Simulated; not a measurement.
AgPbF6:
```
AgPbF6
1.0
    2.37068    -1.16861     5.14850
    2.70237    -4.58520     0.00000
    5.19457     0.00000     0.00000
Ag Pb F
1 1 6
Cartesian
  0.00000   0.00000   0.00000
  5.13381  -2.87691   2.57425
  5.96218  -1.36448   3.80419
  4.30543  -4.38934   1.34431
  4.30428  -1.40700   1.29422
  5.96333  -4.34682   3.85429
  3.48358  -2.83524   3.74552
  6.78403  -2.91858   1.40298
```
The run is spin-polarised; directions of the spins, atom by atom: ↓ 0 0 0 0 0 0 0.

Relaxed with r²SCAN.

**Question.** Give the Bader charges and basin volumes of the independent atoms, r²SCAN (plane waves, PAW).

**Answer.** 

```tsv
atom	Bader charge (e)	Bader volume (Å³)
Ag1	+1.36	15.2
Pb2	+2.50	13.2
F3	-0.64	15.4
F5	-0.64	15.5
F7	-0.64	16.0
```

Space group P-1. The first step of the workflow began from a Materials Project structure, measured or hypothetical; the Crystallography Open Database copy checked does not list it. Entries of such low symmetry are often ordered models of mixed-site phases. Its standing as an ambient phase is unchecked. Symmetry was held in the r²SCAN relaxation; its stability against distortions is not shown here. The final state is ferromagnetic, chosen from 3 collinear starts compared on coarse meshes (ties went to the first, and starts can fall back to one state), not a proven ground state. Other orbital occupations within this spin state were not tried. No Hubbard U is applied. Spin–orbit coupling is left out wherever it is not named.

Potentials: the later of the program's two PAW sets.
